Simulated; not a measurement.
Data:

BaHfO3:
```cif
data_BaHfO3
_chemical_formula_sum 'Ba1 Hf1 O3'
_space_group_name_H-M_alt 'Pm-3m'
_space_group_IT_number 221
_space_group_name_Hall '-P 4 2 3'
_cell_length_a 4.17483
_cell_length_b 4.17483
_cell_length_c 4.17483
_cell_angle_alpha 90.000
_cell_angle_beta 90.000
_cell_angle_gamma 90.000
loop_
_atom_site_label
_atom_site_type_symbol
_atom_site_symmetry_multiplicity
_atom_site_Wyckoff_symbol
_atom_site_fract_x
_atom_site_fract_y
_atom_site_fract_z
_atom_site_occupancy
Ba1 Ba 1 b 0.50000 0.50000 0.50000 1
Hf1 Hf 1 a 0.00000 0.00000 0.00000 1
O1 O 3 d 0.00000 0.00000 0.50000 1
```

This is the HSE06-relaxed structure.

All from DFT-HSE06 with PAW potentials, unless another level is named. Predict the gap with spin–orbit coupling.

5.10 eV (at the special points and the edges found without it).

And the smallest direct gap on the standard path?

5.35 eV.

Next, the band gap?

5.18 eV (indirect).

Give the conduction-band minimum.

at Γ.

Give the valence-band maximum.

at R.

Symmetry was held in the HSE06 relaxation. No spin polarisation was allowed. The hybrid was solved on a coarse mesh, the path and, where they were found, the r²SCAN edge points; its band edges are the extreme levels among these. Spin–orbit coupling is left out wherever it is not named.

Potentials: the later of the program's two PAW sets.
